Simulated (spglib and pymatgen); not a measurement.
An unreduced description of a crystal follows.

```
CELL_PARAMETERS angstrom
     -1.90405    -3.29792     0.00000
     -3.80811     0.00000    56.03647
     -1.90405     3.29792     0.00000
ATOMIC_POSITIONS crystal
  S  0.05748 0.77946 0.74284
  S  0.83518 0.00176 0.52054
  S  0.94634 0.55726 0.29837
  S  0.39068 0.44626 0.07604
  S  0.11301 0.05726 0.13170
  S  0.83514 0.66846 0.18717
  S  0.89071 0.27956 0.90940
  S  0.44631 0.72396 0.46500
  S  0.27964 0.22396 0.63167
  S  0.27951 0.89076 0.29820
  S  0.11294 0.39066 0.46497
  S  0.66864 0.83496 0.02067
  S  0.66848 0.16846 0.35384
  S  0.50188 0.33506 0.18724
  S  0.22408 0.61286 0.90944
  S  0.66851 0.50176 0.68720
  S  0.39074 0.11286 0.74277
  S  0.55734 0.94626 0.90937
  Zn 0.87674 0.62686 0.22877
  Zn 0.71018 0.12676 0.39554
  Zn 0.09908 0.73786 0.78444
  Zn 0.43234 0.07126 0.78437
  Zn 0.43238 0.40456 0.11774
  Zn 0.54348 0.29346 0.22884
  Zn 0.87688 0.96006 0.56224
  Zn 0.48791 0.68236 0.50660
  Zn 0.32131 0.84896 0.34000
  Zn 0.71024 0.79336 0.06227
  Zn 0.59894 0.90466 0.95097
  Zn 0.32124 0.18236 0.67327
  Zn 0.93241 0.23786 0.95110
  Zn 0.98794 0.51566 0.33997
  Zn 0.15461 0.01566 0.17330
  Zn 0.71011 0.46016 0.72880
  Zn 0.26568 0.57126 0.95104
  Zn 0.15464 0.34896 0.50667
```

Problem. What is the symmetry of this crystal? Give space group, standard cell and sites.

Solution. Trigonal, point group 3m, Pearson symbol hP36; the primitive cell holds 36 atoms. Sites, in one of the equivalent choices of origin:

Space group P3m1 (No. 156); a = 3.808 Å, b = 3.808 Å, c = 56.036 Å, α = 90.00°, β = 90.00°, γ = 120.00°

```json
[
 {"atom": "Zn", "site": "1a", "symmetry": "3m.", "x": "0.0000", "y": "0.0000", "z": "0.1666"},
 {"atom": "Zn", "site": "1a", "symmetry": "3m.", "x": "0.0000", "y": "0.0000", "z": "0.4445"},
 {"atom": "Zn", "site": "1c", "symmetry": "3m.", "x": "0.6667", "y": "0.3333", "z": "0.3333"},
 {"atom": "Zn", "site": "1a", "symmetry": "3m.", "x": "0.0000", "y": "0.0000", "z": "0.5556"},
 {"atom": "Zn", "site": "1a", "symmetry": "3m.", "x": "0.0000", "y": "0.0000", "z": "0.7222"},
 {"atom": "Zn", "site": "1b", "symmetry": "3m.", "x": "0.3333", "y": "0.6667", "z": "0.0556"},
 {"atom": "Zn", "site": "1b", "symmetry": "3m.", "x": "0.3333", "y": "0.6667", "z": "0.6111"},
 {"atom": "Zn", "site": "1c", "symmetry": "3m.", "x": "0.6667", "y": "0.3333", "z": "0.1111"},
 {"atom": "Zn", "site": "1a", "symmetry": "3m.", "x": "0.0000", "y": "0.0000", "z": "0.0001"},
 {"atom": "Zn", "site": "1b", "symmetry": "3m.", "x": "0.3333", "y": "0.6667", "z": "0.2222"},
 {"atom": "Zn", "site": "1a", "symmetry": "3m.", "x": "0.0000", "y": "0.0000", "z": "0.2779"},
 {"atom": "Zn", "site": "1c", "symmetry": "3m.", "x": "0.6667", "y": "0.3333", "z": "0.7778"},
 {"atom": "Zn", "site": "1c", "symmetry": "3m.", "x": "0.6667", "y": "0.3333", "z": "0.9445"},
 {"atom": "Zn", "site": "1b", "symmetry": "3m.", "x": "0.3333", "y": "0.6667", "z": "0.3889"},
 {"atom": "Zn", "site": "1b", "symmetry": "3m.", "x": "0.3333", "y": "0.6667", "z": "0.8334"},
 {"atom": "Zn", "site": "1c", "symmetry": "3m.", "x": "0.6667", "y": "0.3333", "z": "0.6667"},
 {"atom": "Zn", "site": "1c", "symmetry": "3m.", "x": "0.6667", "y": "0.3333", "z": "0.5000"},
 {"atom": "Zn", "site": "1a", "symmetry": "3m.", "x": "0.0000", "y": "0.0000", "z": "0.8889"},
 {"atom": "S", "site": "1a", "symmetry": "3m.", "x": "0.0000", "y": "0.0000", "z": "0.9305"},
 {"atom": "S", "site": "1a", "symmetry": "3m.", "x": "0.0000", "y": "0.0000", "z": "0.0417"},
 {"atom": "S", "site": "1c", "symmetry": "3m.", "x": "0.6667", "y": "0.3333", "z": "0.7083"},
 {"atom": "S", "site": "1a", "symmetry": "3m.", "x": "0.0000", "y": "0.0000", "z": "0.5972"},
 {"atom": "S", "site": "1b", "symmetry": "3m.", "x": "0.3333", "y": "0.6667", "z": "0.4305"},
 {"atom": "S", "site": "1a", "symmetry": "3m.", "x": "0.0000", "y": "0.0000", "z": "0.3195"},
 {"atom": "S", "site": "1c", "symmetry": "3m.", "x": "0.6667", "y": "0.3333", "z": "0.1527"},
 {"atom": "S", "site": "1c", "symmetry": "3m.", "x": "0.6667", "y": "0.3333", "z": "0.3750"},
 {"atom": "S", "site": "1b", "symmetry": "3m.", "x": "0.3333", "y": "0.6667", "z": "0.0972"},
 {"atom": "S", "site": "1c", "symmetry": "3m.", "x": "0.6667", "y": "0.3333", "z": "0.9861"},
 {"atom": "S", "site": "1c", "symmetry": "3m.", "x": "0.6667", "y": "0.3333", "z": "0.8195"},
 {"atom": "S", "site": "1a", "symmetry": "3m.", "x": "0.0000", "y": "0.0000", "z": "0.7639"},
 {"atom": "S", "site": "1b", "symmetry": "3m.", "x": "0.3333", "y": "0.6667", "z": "0.6528"},
 {"atom": "S", "site": "1a", "symmetry": "3m.", "x": "0.0000", "y": "0.0000", "z": "0.4861"},
 {"atom": "S", "site": "1c", "symmetry": "3m.", "x": "0.6667", "y": "0.3333", "z": "0.5417"},
 {"atom": "S", "site": "1b", "symmetry": "3m.", "x": "0.3333", "y": "0.6667", "z": "0.2640"},
 {"atom": "S", "site": "1a", "symmetry": "3m.", "x": "0.0000", "y": "0.0000", "z": "0.2082"},
 {"atom": "S", "site": "1b", "symmetry": "3m.", "x": "0.3333", "y": "0.6667", "z": "0.8750"}
]
```

Structure: Materials Project mp-556363, relaxed with DFT. Analysis: spglib and pymatgen, 0.01 Å.
